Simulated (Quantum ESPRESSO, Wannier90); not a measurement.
**WSe2 monolayer: Wannier90 run**

```
begin unit_cell_cart
ang
    3.3199301218    0.0000000000    0.0000000000
   -1.6599650609    2.8751438242    0.0000000000
    0.0000000000    0.0000000000   17.3243999800
end unit_cell_cart
begin atoms_frac
W   -0.3333333333  0.3333333333  0.0000000000
Se   0.3333333333 -0.3333333333 -0.0959456023
Se   0.3333333333 -0.3333333333  0.0959456023
end atoms_frac
```

Structure: Materials Project mp-1821, symmetrised, not relaxed again. Level: PBEsol, no spin polarisation, no spin-orbit coupling; pw.x of Quantum ESPRESSO at 69 Ry with PseudoDojo potentials, 12×12×1 k-points, Wannier90. Density: 12×12×1 mesh, cold smearing 0.01 Ry. The layer is cut from the bulk entry, unrelaxed, and repeats every 17.3 Å along c. Spin-orbit coupling is left out although heavy elements are present.

A tight-binding model is made by disentanglement and projection with no localisation steps (num_iter = 0), so the 11 orbitals stay atom-like: hydrogen-like W: d; Se: p, axes along x, y, z; frozen window up to 3.01 eV relative to the valence-band maximum. It follows pw.x to 1.3 meV rms for states up to 2.5 eV relative to the valence-band maximum. Matrix elements depend on this choice of orbitals and windows.

Q: What are the on-site energies relative to the valence-band maximum, and how fast do the hoppings decay?

A: 
```
atom    orbitals  energy (eV)
----  ----------  -----------
W1           dz2        -0.22
W1       dxz dyz         0.82
W1    dx2-y2 dxy        -0.05
Se2           pz        -1.96
Se2        px py        -1.64
Se3           pz        -1.96
Se3        px py        -1.64
```

```json
[
 {"distance of the centres (Å)": "2–3", "largest modulus (eV)": "1.5"},
 {"distance of the centres (Å)": "3–4", "largest modulus (eV)": "1.2"},
 {"distance of the centres (Å)": "4–5", "largest modulus (eV)": "0.22"},
 {"distance of the centres (Å)": "5–6", "largest modulus (eV)": "0.078"},
 {"distance of the centres (Å)": "6–7", "largest modulus (eV)": "0.091"},
 {"distance of the centres (Å)": "7–8", "largest modulus (eV)": "0.028"},
 {"distance of the centres (Å)": "8–9", "largest modulus (eV)": "0.018"},
 {"distance of the centres (Å)": "9–10", "largest modulus (eV)": "0.018"},
 {"distance of the centres (Å)": "10–11", "largest modulus (eV)": "0.0061"},
 {"distance of the centres (Å)": "11–12", "largest modulus (eV)": "0.0078"},
 {"distance of the centres (Å)": "12–13", "largest modulus (eV)": "0.0038"}
]
```
